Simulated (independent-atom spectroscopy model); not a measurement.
X-ray reflectivity of SnO₂ / GaAs

Model calculation of the specular X-ray reflectivity by Parratt recursion with Névot-Croce roughness and Henke factors; no beam divergence or background; θ is the grazing angle of incidence, not 2θ. Photon energy 8047.8 eV; layers from the top.

| layer | density (g/cm³) | thickness (nm) | roughness of its top (nm) |
| --- | --- | --- | --- |
| SnO₂ | 6.18 | 18.2 | 0.14 |
| GaAs | 5.32 | substrate | 0.95 |

| θ (°) | log₁₀ R |
| --- | --- |
| 0.1 | -0.02 |
| 0.15 | -0.04 |
| 0.2 | -0.05 |
| 0.25 | -0.08 |
| 0.3 | -0.14 |
| 0.35 | -0.44 |
| 0.4 | -1.10 |
| 0.45 | -1.42 |
| 0.5 | -1.53 |
| 0.55 | -1.85 |
| 0.6 | -2.16 |
| 0.65 | -2.21 |
| 0.7 | -2.27 |
| 0.75 | -2.48 |
| 0.8 | -2.71 |
| 0.85 | -2.78 |
| 0.9 | -2.79 |
| 0.95 | -2.90 |
| 1 | -3.08 |
| 1.05 | -3.20 |
| 1.1 | -3.22 |
| 1.15 | -3.27 |
| 1.2 | -3.38 |
| 1.25 | -3.50 |
| 1.3 | -3.56 |
| 1.35 | -3.59 |
| 1.4 | -3.65 |
| 1.45 | -3.74 |
| 1.5 | -3.83 |
| 1.55 | -3.87 |
| 1.6 | -3.91 |
| 1.65 | -3.97 |
| 1.7 | -4.04 |
| 1.75 | -4.10 |
| 1.8 | -4.15 |
| 1.85 | -4.19 |
| 1.9 | -4.24 |
| 1.95 | -4.30 |
| 2 | -4.35 |
| 2.05 | -4.39 |

The reflectivity stays below one half from 0.35° on. Away from its ends the grid shows no minima deeper than 0.02 in log₁₀ R, and log₁₀ R is -4.4 at 2.05°.
